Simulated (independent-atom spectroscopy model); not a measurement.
Model calculation of the angle-resolved photoelectron peak ratio of a uniform film on a substrate, with effective attenuation lengths from TPP-2M inelastic mean free paths (nominal band gaps) corrected for elastic scattering by the single-scattering albedo, Dirac-Hartree-Slater cross sections, magic-angle geometry in the dipole approximation. Angles are from the surface normal. Film BaTiO₃ (5.84 g/cm³) on SiO₂ (2.2 g/cm³), photon energy 9251.7 eV, peaks Ba 2p3/2 (film) and Si 1s (substrate).

Attenuation lengths: 5.27 nm for the film peak in the film, 9.08 nm for the substrate peak in the film and 15.2 nm in the substrate.

**Question.** The model is R = R∞·[1 − exp(−d/(L_f cos θ))]/exp(−d/(L_s cos θ)), with L_f and L_s the lengths of the film and substrate peaks in the film, and R∞ = 2.533 the ratio of the two bulk signals. How thick is the film?

```csv
emission angle (°),film/substrate ratio
0,0.198
10,0.201
20,0.211
30,0.229
40,0.259
45,0.281
50,0.310
55,0.347
```

**Answer.** d = 0.41 nm. At normal emission 1 − exp(−d/L_f) = 0.0748 and exp(−d/L_s) = 0.956, which gives R ≈ 0.198.
